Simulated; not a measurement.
TaRh₃ (Cu3Au type, Pm-3m) at seven volumes, PBE (plane waves, PAW), scaled uniformly. One row is withheld.

| V (Å³/atom) | P (GPa) |
|---|---|
| 13.410 | 31.01 |
| 13.852 | ? |
| 14.294 | 8.60 |
| 14.736 | -0.01 |
| 15.178 | -7.24 |
| 15.620 | -13.31 |
| 16.062 | -18.39 |

Fit the shown pressures and predict the withheld one.

P = (3/2)B₀(x^(7/2) − x^(5/2))[1 + (3/4)(B′ − 4)(x − 1)] with x = (V₀/V)^(2/3). Least squares on the six rows gives V₀ = 14.736 Å³/atom, B₀ = 262 GPa, B′ = 4.79. At V = 13.852, x = 1.0421 and P = 18.80 GPa. The run itself gave 18.83 GPa.

The workflow started from an entry of the Crystallography Open Database (COD). Its standing as an ambient phase is unchecked. Symmetry was held in the PBE relaxation; whether a distortion lowers the energy is not shown. No spin polarisation was allowed. Spin–orbit coupling is left out wherever it is not named.

Potentials: the later of the program's two PAW sets.
